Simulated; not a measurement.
An input:

Input:
```yaml
crystal:
  lattice:
    - [2.5061800064, 0.0, 0.0]
    - [-1.2530900032, 2.170415552, 0.0]
    - [0.0, 0.0, 19.7992394702]
  atoms:
    - { symbol: B, position: [0.0, 0.0, 0.0835264168] }
    - { symbol: N, position: [0.3333333333, 0.6666666667, 0.0836362042] }
    - { symbol: B, position: [0.3333333333, 0.6666666667, 0.2499996445] }
    - { symbol: N, position: [0.6666666667, 0.3333333333, 0.2501109478] }
    - { symbol: B, position: [0.6666666667, 0.3333333333, 0.4163235536] }
    - { symbol: N, position: [0.0, 0.0, 0.416403233] }
    - { symbol: B, position: [0.0, 0.0, 0.5835264168] }
    - { symbol: N, position: [0.6666666667, 0.3333333333, 0.5836362042] }
    - { symbol: B, position: [0.6666666667, 0.3333333333, 0.7499996445] }
    - { symbol: N, position: [0.3333333333, 0.6666666667, 0.7501109478] }
    - { symbol: B, position: [0.3333333333, 0.6666666667, 0.9163235536] }
    - { symbol: N, position: [0.0, 0.0, 0.916403233] }
kpoints:
  mp_grid: { grid: [13, 13, 2] }
  band_path:
    path:
      - [[0.0, 0.0, 0.0], [0.5, 0.0, 0.0], [0.3333333333, 0.3333333333, 0.0], [0.0, 0.0, 0.0], [0.0, 0.0, 0.5], [0.5, 0.0, 0.5], [0.3333333333, 0.3333333333, 0.5], [0.0, 0.0, 0.5]]  # Γ-M-K-Γ-A-L-H-A
      - [[0.5, 0.0, 0.5], [0.5, 0.0, 0.0]]  # L-M
      - [[0.3333333333, 0.3333333333, 0.5], [0.3333333333, 0.3333333333, 0.0]]  # H-K
      - [VBM, CBM]
    npoints: 12
basis: { xc_grid: 2 }
hamiltonian:
  xc: pbe
  dispersion: d3bj
  pseudopotentials: { kind: paw }
scf:
  n_extra_bands: 24
  convergence: { dr2_threshold: 0.0000000001 }
  occupations: { method: fixed }
checkpoint: { write: static.run }
output:
  forces: true
  stress: true
  eigenvalues: true
  cutoff_correction: 700 eV
  dos:
    e_range: [-15.0, 12.0]
    de: 0.05
    nscf_kmesh: { grid: [19, 19, 3] }
    projected: { site_lists: { cell: [B, N] } }
```

Question: How many symmetry operations and irreducible k-points will the run report?

Answer: 12 operations, 42 of 338 k-points.

Question: With a cutoff of 420 eV, how many plane waves at Γ?

Answer: 2089.

It took about 2.3 core-minutes (a rough figure) on shared server cores.

Space group P6_3mc. The start of the workflow was typed in or built on a structure type. Its sites differ from those of the usual phase in this space group: another stacking or structure type. The cell was relaxed with PBE+D3(BJ) under the symmetry of its start; its stability against distortions is not shown here.

Potentials: the later of the program's two PAW sets.

The program is a plane-wave DFT code.
